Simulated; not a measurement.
The start is a generated cell, Sb built in the AFLOW prototype A_tI8_139_h (as in C). A full variable-cell relaxation at zero pressure is run with r2SCAN (plane waves to 500 eV, PAW, scalar-relativistic). The first steps use a coarse 9×9×9 k-mesh.

Input geometry:
```
CELL_PARAMETERS angstrom
     -3.76516     3.76516     2.16159
      3.76516    -3.76516     2.16159
      3.76516     3.76516    -2.16159
ATOMIC_POSITIONS crystal
  Sb 0.17916 0.17916 0.35832
  Sb 0.82084 0.17916 0.00000
  Sb 0.17916 0.82084 0.00000
  Sb 0.82084 0.82084 0.64168
```

### Question
How large is the pressure on the unrelaxed cell, and of which sign?

### Answer
+22.8 GPa (positive: the cell is compressed).

### Question
What is the largest force in the starting geometry, and on which atom (counted from 1)?

### Answer
0.09 eV/Å, on Sb1, Sb2, Sb3, Sb4 (atoms numbered as listed).

### Question
Does the structure survive the relaxation? Give the final space group.

### Answer
The space group goes from I4/mmm (No. 139) to Pm-3m (No. 221); the end is simple cubic type, with 1 atom in the primitive cell.

### Question
How much energy is released per atom?

### Answer
1.05 eV/atom.

### Question
How does the volume per atom move from start to end?

### Answer
-4.2 %, from 30.64 to 29.34 Å³/atom.

### Question
How do the shortest distances between atoms change?

### Answer
The closest pairs of elements (up to four, under 3.6 Å), start → end: Sb–Sb 2.64 → 3.08 Å.

### Question
What band gap does the relaxed structure have at this level?

### Answer
Zero (metallic).

### Question
What does it relax into? Give the structure.

### Answer

Space group Pm-3m (No. 221); a = b = c = 3.084 Å, α = β = γ = 90.00°

| atom | site | symmetry | x | y | z |
|---|---|---|---|---|---|
| Sb | 1a | m-3m | 0.0000 | 0.0000 | 0.0000 |

Final values are on a 15×15×15 k-mesh of the relaxed cell. No spin polarisation in the result. The relaxed primitive cell holds an odd number of electrons. A magnetic state may lie lower.

The run could not lose the symmetry of its start, so the end can be a saddle point.

The relaxed structure here is a generated cell of Sb: the first start was made by placing the elements on the sites of a structure type, and the end was not matched to a known phase here, so it may be hypothetical. Known forms of Sb include space group No. 166.
